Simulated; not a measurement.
Input:

Input:
```yaml
crystal:
  lattice:
    - [0.0, 1.945, 1.945]
    - [1.945, 0.0, 1.945]
    - [1.945, 1.945, 0.0]
  atoms:
    - { symbol: Pd, position: [0.0, 0.0, 0.0] }
kpoints:
  mp_grid: { grid: [14, 14, 14] }
basis: { xc_grid: 2 }
hamiltonian:
  xc: pbe
  pseudopotentials: { paw: { folder: ./paw }, kind: paw }
scf:
  occupations: { method: gaussian, width: 0.1 }
relax:
  f_tol: 0.02
  max_steps: 150
  cell: {}
output: { eigenvalues: true }
```

Output (shortened):

```
Pseudopotential: Pd, paw, valence charge 18
Functional definition: PBE
Crystal: 1 atoms, lattice volume = 14.716 Å³
Basis set: ecut = 420 eV, 283 PW (Γ), exchange–correlation on 40×40×40 points (8 copies of the dense FFT grid, shifted against one another)
Bands: 13, of which v1, the nominal top of the filled ones, is band 9 counted from 1 (8 counted from 0)
Symmetry: 48 space group operations
Space group: Fm-3m (ITA 225), of the structure as read, at distance tolerance 2.5e-5 Å
k-points: 104 of 2744
SCF iter   1: F=—  HF=-6973.810416 eV  |F-HF|=—  |Δ(HF+E_count)|=         —  Δρ=1.54e-1  dr2=3.51e0  ethr=3.10e-3  ⟨swp⟩=4.9  Hψ=6811  notcnv=0
preconditioner: auto → none
SCF iter   2: F=—  HF=-6972.976151 eV  |F-HF|=—  |Δ(HF+E_count)|=   8.34e-1  Δρ=5.60e-2  dr2=4.07e-1  ethr=3.10e-3  ⟨swp⟩=2.9  Hψ=3503  notcnv=0
SCF iter   3: F=—  HF=-6972.883817 eV  |F-HF|=—  |Δ(HF+E_count)|=   9.23e-2  Δρ=1.15e-2  dr2=9.17e-3  ethr=2.26e-3  ⟨swp⟩=2.3  Hψ=2169  notcnv=0
SCF iter   4: F=—  HF=-6972.888442 eV  |F-HF|=—  |Δ(HF+E_count)|=   4.62e-3  Δρ=1.35e-3  dr2=1.39e-4  ethr=5.09e-5  ⟨swp⟩=2.8  Hψ=2404  notcnv=0
SCF iter   5: F=—  HF=-6972.888575 eV  |F-HF|=—  |Δ(HF+E_count)|=   1.33e-4  Δρ=9.73e-5  dr2=1.26e-6  ethr=7.70e-7  ⟨swp⟩=2.4  Hψ=2321  notcnv=0
SCF iter   6: F=—  HF=-6972.888571 eV  |F-HF|=—  |Δ(HF+E_count)|=   3.76e-6  Δρ=2.14e-5  dr2=6.52e-8  ethr=5.56e-10  ⟨swp⟩=5.1  Hψ=6026  notcnv=0
SCF iter   7: F=-6972.888571 eV  HF=-6972.888571 eV  |F-HF|=1.53e-10  |Δ(HF+E_count)|=   1.34e-8  Δρ=1.42e-6  dr2=2.99e-10  ethr=3.62e-10  ⟨swp⟩=2.0  Hψ=4196  notcnv=0
SCF 1 converged in 7 iterations: F = -6972.888571 eV  dr2 = 2.99e-10
relax step   1: F+E_penalty+E_count = -6972.88857137 eV  Δ(F+E_penalty+E_count) = +0.000e0 eV  max|allowed force component| = 0.000e0 eV/Å  Δτ_max = 0.0000 Å  P = +7.800 GPa  Ω = 14.716 Å³  (7 SCF iters, dr2 threshold 1.00e-7 eV, accepted)
Crystal: 1 atoms, lattice volume = 15.752 Å³
Basis set: ecut = 420 eV, 331 PW (Γ), exchange–correlation on 40×40×40 points (8 copies of the dense FFT grid, shifted against one another)
iter 1 solved again at ethr=4.52e-5 eV; its pass at ethr=3.10e-3 eV (dr2=8.13e-3 eV) is discarded
SCF iter   1: F=—  HF=-6972.899089 eV  |F-HF|=—  |Δ(HF+E_count)|=         —  Δρ=7.22e-3  dr2=8.21e-3  ethr=4.52e-5  ⟨swp⟩=1.0  Hψ=9901  notcnv=0
preconditioner: auto → none
SCF iter   2: F=—  HF=-6972.897908 eV  |F-HF|=—  |Δ(HF+E_count)|=   1.18e-3  Δρ=4.75e-3  dr2=1.87e-3  ethr=4.52e-5  ⟨swp⟩=2.0  Hψ=1851  notcnv=0
SCF iter   3: F=—  HF=-6972.897445 eV  |F-HF|=—  |Δ(HF+E_count)|=   4.63e-4  Δρ=1.66e-3  dr2=2.41e-4  ethr=1.04e-5  ⟨swp⟩=2.4  Hψ=2055  notcnv=0
SCF iter   4: F=—  HF=-6972.897436 eV  |F-HF|=—  |Δ(HF+E_count)|=   9.52e-6  Δρ=3.07e-4  dr2=7.00e-6  ethr=1.34e-6  ⟨swp⟩=1.0  Hψ=1352  notcnv=0
SCF iter   5: F=—  HF=-6972.897432 eV  |F-HF|=—  |Δ(HF+E_count)|=   3.91e-6  Δρ=2.83e-5  dr2=4.69e-8  ethr=5.56e-10  ⟨swp⟩=2.3  Hψ=5475  notcnv=0
SCF iter   6: F=-6972.897432 eV  HF=-6972.897432 eV  |F-HF|=6.37e-11  |Δ(HF+E_count)|=   2.86e-8  Δρ=1.74e-6  dr2=3.55e-10  ethr=2.60e-10  ⟨swp⟩=1.0  Hψ=4095  notcnv=0
SCF 2 converged in 6 iterations: F = -6972.897432 eV  dr2 = 3.55e-10
relax step   2: F+E_penalty+E_count = -6972.89743188 eV  Δ(F+E_penalty+E_count) = -8.861e-3 eV  max|allowed force component| = 0.000e0 eV/Å  Δτ_max = 0.0000 Å  P = -4.076 GPa  Ω = 15.752 Å³  energy of the carried Pulay correction = -3.853e-4 eV  (6 SCF iters, …
Crystal: 1 atoms, lattice volume = 15.380 Å³
Basis set: ecut = 420 eV, 307 PW (Γ), exchange–correlation on 40×40×40 points (8 copies of the dense FFT grid, shifted against one another)
iter 1 solved again at ethr=6.44e-6 eV; its pass at ethr=3.10e-3 eV (dr2=1.16e-3 eV) is discarded
SCF iter   1: F=—  HF=-6972.903089 eV  |F-HF|=—  |Δ(HF+E_count)|=         —  Δρ=2.61e-3  dr2=1.04e-3  ethr=6.44e-6  ⟨swp⟩=1.1  Hψ=8934  notcnv=0
preconditioner: auto → none
SCF iter   2: F=—  HF=-6972.902931 eV  |F-HF|=—  |Δ(HF+E_count)|=   1.58e-4  Δρ=1.67e-3  dr2=2.27e-4  ethr=5.80e-6  ⟨swp⟩=2.0  Hψ=1850  notcnv=0
SCF iter   3: F=—  HF=-6972.902869 eV  |F-HF|=—  |Δ(HF+E_count)|=   6.16e-5  Δρ=5.79e-4  dr2=2.70e-5  ethr=1.26e-6  ⟨swp⟩=2.4  Hψ=2073  notcnv=0
SCF iter   4: F=—  HF=-6972.902871 eV  |F-HF|=—  |Δ(HF+E_count)|=   2.19e-6  Δρ=9.52e-5  dr2=6.27e-7  ethr=1.50e-7  ⟨swp⟩=1.0  Hψ=1352  notcnv=0
SCF iter   5: F=-6972.902872 eV  HF=-6972.902872 eV  |F-HF|=1.99e-9  |Δ(HF+E_count)|=   1.40e-7  Δρ=8.20e-6  dr2=3.46e-9  ethr=5.56e-10  ⟨swp⟩=4.9  Hψ=5582  notcnv=0
SCF 3 converged in 5 iterations: F = -6972.902872 eV  dr2 = 3.46e-9
relax step   3: F+E_penalty+E_count = -6972.90287155 eV  Δ(F+E_penalty+E_count) = -5.440e-3 eV  max|allowed force component| = 0.000e0 eV/Å  Δτ_max = 0.0000 Å  P = -0.400 GPa  Ω = 15.380 Å³  energy of the carried Pulay correction = -2.501e-4 eV  (5 SCF iters, …
Crystal: 1 atoms, lattice volume = 15.343 Å³
iter 1 solved again at ethr=4.85e-8 eV; its pass at ethr=3.10e-3 eV (dr2=8.73e-6 eV) is discarded
SCF iter   1: F=—  HF=-6972.902933 eV  |F-HF|=—  |Δ(HF+E_count)|=         —  Δρ=2.65e-4  dr2=1.05e-5  ethr=4.85e-8  ⟨swp⟩=2.4  Hψ=8649  notcnv=0
preconditioner: auto → none
SCF iter   2: F=—  HF=-6972.902932 eV  |F-HF|=—  |Δ(HF+E_count)|=   9.09e-7  Δρ=1.70e-4  dr2=2.27e-6  ethr=4.85e-8  ⟨swp⟩=2.0  Hψ=1881  notcnv=0
SCF iter   3: F=—  HF=-6972.902932 eV  |F-HF|=—  |Δ(HF+E_count)|=   5.65e-7  Δρ=6.06e-5  dr2=3.03e-7  ethr=1.26e-8  ⟨swp⟩=2.5  Hψ=2150  notcnv=0
SCF iter   4: F=-6972.902932 eV  HF=-6972.902932 eV  |F-HF|=1.21e-9  |Δ(HF+E_count)|=   6.86e-9  Δρ=1.16e-5  dr2=9.40e-9  ethr=5.56e-10  ⟨swp⟩=3.0  Hψ=3680  notcnv=0
SCF 4 converged in 4 iterations: F = -6972.902932 eV  dr2 = 9.40e-9
relax step   4: F+E_penalty+E_count = -6972.90293190 eV  Δ(F+E_penalty+E_count) = -6.035e-5 eV  max|allowed force component| = 0.000e0 eV/Å  Δτ_max = 0.0000 Å  P = +0.003 GPa  Ω = 15.343 Å³  energy of the carried Pulay correction = -2.363e-4 eV  (4 SCF iters, …
Crystal: 1 atoms, lattice volume = 15.343 Å³
iter 1 solved again at ethr=3.26e-8 eV; its pass at ethr=3.10e-3 eV (dr2=5.86e-6 eV) is discarded
SCF iter   1: F=—  HF=-6972.903075 eV  |F-HF|=—  |Δ(HF+E_count)|=         —  Δρ=2.35e-4  dr2=3.23e-7  ethr=3.26e-8  ⟨swp⟩=2.9  Hψ=10555  notcnv=0
preconditioner: auto → none
SCF iter   2: F=—  HF=-6972.903092 eV  |F-HF|=—  |Δ(HF+E_count)|=   1.79e-5  Δρ=1.17e-4  dr2=8.44e-8  ethr=1.80e-9  ⟨swp⟩=2.5  Hψ=2122  notcnv=0
SCF iter   3: F=—  HF=-6972.903098 eV  |F-HF|=—  |Δ(HF+E_count)|=   5.69e-6  Δρ=3.49e-5  dr2=5.79e-8  ethr=4.69e-10  ⟨swp⟩=2.0  Hψ=1867  notcnv=0
SCF iter   4: F=—  HF=-6972.903099 eV  |F-HF|=—  |Δ(HF+E_count)|=   3.55e-7  Δρ=4.97e-6  dr2=4.32e-10  ethr=3.22e-10  ⟨swp⟩=2.2  Hψ=1897  notcnv=0
SCF iter   5: F=-6972.903099 eV  HF=-6972.903099 eV  |F-HF|=7.28e-12  |Δ(HF+E_count)|=   9.25e-9  Δρ=2.03e-7  dr2=2.76e-12  ethr=1.00e-12  ⟨swp⟩=3.1  Hψ=5804  notcnv=0
SCF 5 converged in 5 iterations: F = -6972.903099 eV  dr2 = 2.76e-12
relax step   5: F+E_penalty+E_count = -6972.90309852 eV  Δ(F+E_penalty+E_count) = -1.666e-4 eV  max|allowed force component| = 0.000e0 eV/Å  Δτ_max = 0.0000 Å  P = -0.029 GPa  Ω = 15.343 Å³  stress off target by 2.88e-2 GPa  SCF on the basis re-selected at …
basis re-selected at this cell: Δ(F+E_penalty+E_count) = -1.666e-4 eV, ΔP = -0.032 GPa vs the last step
SCF converged after 5 iterations
Stability not checked: this state was not tested for a lower state beside it, because too few of the mixer's solves of this state at the end of the SCF gave a …
Free energy (F): -6972.903099 eV
Harris-Foulkes:  -6972.903099 eV  (|F-HF|=7.28e-12)
Internal energy: -6972.887285 eV  (E = F + TS)
E sigma→0 (E₀):  -6972.895192 eV
Entropy (-TS):   -0.015813 eV (-15.813 meV/atom)
Fermi energy:    18.613136 eV
--- Per-component energies (eV) ---
  E_band       = -155.563775
  E_kinetic    = 447.968046
  E_local      = -1889.174272  (includes V_loc(G=0)·N_el)
  E_nonlocal   = 370.682729
  E_hartree    = 758.158026
  E_xc         = -138.275276
  E_vxc        = -174.849341  (∫ρ·V_xc dr)
  E_paw        = -3810.790005  (= ΣΔE_a)
  E_vpaw       = -426.507312  (= ΣTr[D̂ρ^β])
  E_aug_tail   = 0.000238  (compensation charges beyond the density's cutoff)
  E_ewald      = -2711.456771
  E_smearing   = -0.015813  (= −TS)
  E_closure    = 0.000000  (closes the sum)
  Σ components = -6972.903099   (vs F -6972.903099, Δ=0.00e0)
  [band-id]    e_kinetic+e_local+e_nonlocal+2·e_hartree+e_vxc+e_vpaw+e_augmentation_tail = -155.563861   (vs E_band -155.563775, Δ=-8.54e-5)
--- Forces (eV/Å), atoms counted from 1 ---
  atom   1  Pd     0.00000000     0.00000000     0.00000000
  max |Σ_I F_I| component: 0.0 eV/Å
--- Stress (GPa, compression-positive) ---
       -0.028841       0.000000       0.000000
        0.000000      -0.028841       0.000000
        0.000000       0.000000      -0.028841
  P = ⅓ Tr σ = -0.0288 GPa (-0.288 kbar)
--- Band table (eV; the first three rows and the last of 104) ---
  k-point 0: bands = ["-65.3947", "-30.9200", "-30.9200", "-30.9200", "11.7626", "15.9439", "15.9439", "15.9439", "17.4567", "17.4567", "35.6085", "40.1072", "40.1072"]
  k-point 1: bands = ["-65.3925", "-30.9379", "-30.9226", "-30.9226", "11.9411", "15.8837", "16.0040", "16.0040", "17.4291", "17.4291", "35.7785", "38.9977", "40.3008"]
  k-point 2: bands = ["-65.3862", "-30.9881", "-30.9298", "-30.9298", "12.4425", "15.7563", "16.1431", "16.1431", "17.3917", "17.3917", "35.8945", "37.1292", "40.8260"]
  k-point 103: bands = ["-65.3343", "-31.1790", "-31.1337", "-31.0565", "14.4791", "15.0103", "15.9137", "17.4551", "18.8834", "26.3473", "28.2116", "28.6948", "29.9602"]
--- Relaxed structure (4 steps of the walk, 4 accepted, 1 SCFs on fresh bases) ---
  F+E_penalty+E_count = -6972.90309852 eV   max|allowed force component| = 0.000e0 eV/Å   (the final SCF, on the basis selected at the relaxed cell)
  cell:  # Å, volume = 15.3430 Å³
    - [0.0, 1.9722429363940341, 1.9722429363940341]
    - [1.9722429363940341, 0.0, 1.9722429363940341]
    - [1.9722429363940341, 1.9722429363940341, 0.0]
  atoms:
    - { symbol: Pd, position: [0.0, 0.0, 0.0] }
```

Cost: very roughly 8 core-seconds on shared cores.

Symmetry was held in the PBE relaxation. The run is not spin-polarised. Scalar-relativistic: spin–orbit coupling is off unless named, which matters more the heavier the elements.

Potentials: the earlier of the program's two PAW sets.

The program is a plane-wave DFT code.
